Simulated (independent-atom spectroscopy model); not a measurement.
**X-ray fluorescence of Eu₂BiS₄**

Material: Eu₂BiS₄, density 6.202 g/cm³ (from a DFT-relaxed cell). Calculated with the Sherman equation for a thick sample under monochromatic light: primary fluorescence only, ideal detector. Only a fixed set of main lines is modelled (Kα, Kβ; from Sc Lℓ, Lη, Lα, Lβ1-4,6,15, Lγ1-3; from Gd Mα and Mβ, which are rough), and Siegbahn partners within 80 eV are merged at their weighted mean. Lines under 1 keV or 0.3 % are left out.

Conditions: 59.54 keV photons, incidence 45°, take-off 45° from the surface.

```csv
energy (keV),assignment,relative intensity,depth (μm)
5.843,"Eu Lα1,2",0.74,3.4
6.457,Eu Lβ1,0.52,4.4
10.839,Bi Lα1,0.83,7.5
13.024,Bi Lβ1,0.81,12
40.902,Eu Kα2,54.3,75
41.542,Eu Kα1,100.0,77
46.905,Eu Kβ3,12.2,89
47.038,Eu Kβ1,23.6,89
48.253,Eu Kβ2,8.3,91
```

The depth is the 1/e sampling depth of each line in this geometry.

No peak is listed for S: its lines are not excited, lie outside the range or fall under the cut.
